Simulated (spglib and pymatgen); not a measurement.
**Mg(AlS$_{2}$)$_{2}$ in R-3m**

```cif
data_Al6Mg3S12
_chemical_formula_sum 'Mg3 Al6 S12'
_space_group_name_H-M_alt 'R-3m :H'
_space_group_IT_number 166
_space_group_name_Hall '-R 3 2"'
_cell_length_a 3.71523
_cell_length_b 3.71523
_cell_length_c 38.88342
_cell_angle_alpha 90.000
_cell_angle_beta 90.000
_cell_angle_gamma 120.000
loop_
_atom_site_label
_atom_site_type_symbol
_atom_site_symmetry_multiplicity
_atom_site_Wyckoff_symbol
_atom_site_fract_x
_atom_site_fract_y
_atom_site_fract_z
_atom_site_occupancy
Mg1 Mg 3 a 0.00000 0.00000 0.00000 1
Al1 Al 6 c 0.00000 0.00000 0.24200 1
S1 S 6 c 0.00000 0.00000 0.11622 1
S2 S 6 c 0.00000 0.00000 0.29781 1
```

**Question.** Decompose the zone-centre vibrations into irreducible representations and say which are IR or Raman active.

**Answer.** Point group -3m, 7 atoms in the primitive cell, 21 modes. Γ = 3A1g + 3Eg + 4A2u + 4Eu. Acoustic: A2u + Eu. IR active: 3A2u + 3Eu. Raman active: 3A1g + 3Eg. Silent: none. (Labels as in phonopy's character tables, standard setting.)

The structure is the DFT-relaxed one (GGA, GGA+U or r2SCAN) of Materials Project entry mp-16755. Worked out with spglib and pymatgen to 0.01 Å.
